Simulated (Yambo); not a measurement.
Yambo run on MgCdTe2 (space group P-4m2, No. 115). The wavefunctions are norm-conserving PBE (stringent potentials; Quantum ESPRESSO, 120 Ry, scalar-relativistic) ones on a 2×2×2 mesh (39 occupied bands); a = b = 4.5987 Å, c = 6.3906 Å, α = β = γ = 90.00°.

Yambo input:

```
rim_cut
gw0
dyson
el_el_corr
HF_and_locXC
cohsex
em1s
RandQpts= 1000000
RandGvec= 1 Ry
EXXRLvcs= 120 Ry
VXCRLvcs= 480 Ry
Chimod= "HARTREE"
% BndsRnXs
 17 | 394 |
%
NGsBlkXs= 12 Ry
% LongDrXs
 1.0 | 1.0 | 1.0 |
%
ExtendOut
% QPkrange
 1 | 1 | 39 | 40 |
%
```

k points by index: 1 = Γ.

Table of the .qp output:

```
#    K-point    Band    Eo [eV]    E [eV]    E-Eo [eV]    Vxc [eV]    Vnlxc [eV]    Sc|Eo [eV]    Re(Z)    Im(Z)
#
    1    39    0.000000    -2.777009    -2.777009    -13.56470    -15.93160    -0.410113    1.000000    0.000000
    1    40    1.537011    0.278783    -1.258228    -11.12391    -7.031252    -5.350883    1.000000    0.000000
```
(The two width columns are left out.) Convergence of these settings isn't established.

Spin-orbit coupling is not included.

Geometry relaxed with PBEsol.

The structure is a Materials Project entry; no match was found in the copy of COD used, and its stability was not checked.
